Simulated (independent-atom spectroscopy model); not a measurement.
**PrSi: electron backscattering and penetration**

Material: PrSi, density 5.66 g/cm³ (from a DFT-relaxed cell). Monte Carlo simulation with 6000 electron tracks, free-atom Dirac elastic cross sections and the Joy-Luo stopping power; no straggling, secondaries or channelling.

Beam tilt 60° from the normal.

```tsv
beam (keV)	backscatter coefficient	mean exit energy / beam energy	depth holding 99 % of tracks (nm)	median deposition depth (nm)	radius holding 90 % of exits (nm)
7	0.56	0.79	290	71	170
25	0.58	0.81	2200	580	1200
50	0.58	0.82	6600	1800	3800
```

Run: 2.5 s of CPU time on 1 thread of Intel(R) Xeon(R) Processor @ 2.60GHz (shared host), peak memory 0.87 GiB.
